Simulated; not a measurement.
According to DFT-PBE with PAW potentials, KNbO$_{3}$ in the tetragonal phase (P4mm; Nb on 1b, K on 1a, O on 1b, O on 2c) relaxes to a = 3.993 Å, c = 4.221 Å. Its formation energy from the elements is -2507 meV/atom, with no fitted shifts.

The Kohn–Sham gap is 1.59 eV (indirect). The valence maximum lies at A and the conduction minimum at Γ. The electron mass is 0.28, 0.28, 11 mₑ (principal values).

This is a known high-temperature phase of the composition, computed here at zero pressure and temperature. The cell was relaxed with PBE under the symmetry of its start; whether a distortion lowers the energy is not shown. The run is not spin-polarised. The references are the lowest solids computed at this level, not always the standard phases (solids in place of the gases). Scalar-relativistic: spin–orbit coupling is off unless named, which matters more the heavier the elements.

Potentials: the later of the program's two PAW sets.
